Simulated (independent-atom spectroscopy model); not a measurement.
X-ray fluorescence of GaAgP₂Se₆

Material: GaAgP₂Se₆, density 4.835 g/cm³ (from a DFT-relaxed cell). Simulated primary fluorescence of a thick homogeneous sample (Sherman equation, xraylib cascade cross sections); no secondary enhancement or detector response. Only a fixed set of main lines is modelled (Kα, Kβ; from Sc Lℓ, Lη, Lα, Lβ1-4,6,15, Lγ1-3; from Gd Mα and Mβ, which are rough), and Siegbahn partners within 80 eV are merged at their weighted mean. Lines under 1 keV or 0.3 % are left out.

Conditions: 12 keV photons, incidence 45°, take-off 45° from the surface.

```tsv
energy (keV)	assignment	relative intensity	depth (μm)
2.984	Ag Lα1,2	0.48	1.4
9.243	Ga Kα1,2	100.0	13
10.263	Ga Kβ1,3	16.5	15
```

The depth is the 1/e sampling depth of each line in this geometry.

**Question.** How do the shares of the listed intensity compare with the atomic fractions?

**Answer.** Ga: 99.6 % of the intensity, 10.0 % of the atoms; Ag: 0.4 % of the intensity, 10.0 % of the atoms. Excitation, fluorescence yield and absorption in the matrix differ from line to line. No peak is listed for P, Se (not excited, outside the range or under the cut).
